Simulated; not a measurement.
AlN (rock salt, Fm-3m) at seven volumes, PBEsol (plane waves, PAW), scaled uniformly. One row is withheld.

| V (Å³/atom) | P (GPa) | gap on the k-mesh (eV) |
|---|---|---|
| 7.530 | 29.84 | 4.96 |
| 7.778 | 18.37 | 5.02 |
| 8.026 | 8.50 | 4.84 |
| 8.275 | -0.01 | 4.55 |
| 8.523 | ? | ? |
| 8.771 | -13.64 | 4.00 |
| 9.019 | -19.07 | 3.75 |

Q: Fit the shown pressures and predict the withheld one.

A: P = (3/2)B₀(x^(7/2) − x^(5/2))[1 + (3/4)(B′ − 4)(x − 1)] with x = (V₀/V)^(2/3). Least squares on the six rows gives V₀ = 8.275 Å³/atom, B₀ = 263 GPa, B′ = 3.96. At V = 8.523, x = 0.9805 and P = -7.33 GPa. The run itself gave -7.33 GPa.

Q: Do the same for the gap.

A: A parabola in y = ln(V/V₀) gives E_g = 4.60 + (-7.5)y + (-34)y² eV; at y = 0.0295 that is 4.35 eV. The run gave 4.27 eV, so one parabola does not describe the whole range; the edges may move to other bands or points.

This is a known high-pressure phase of the composition, relaxed here at zero pressure and then scaled to the volumes above, without thermal motion. The PBEsol relaxation kept the symmetry of its start; its stability against distortions is not shown here.

Potentials: the later of the program's two PAW sets.
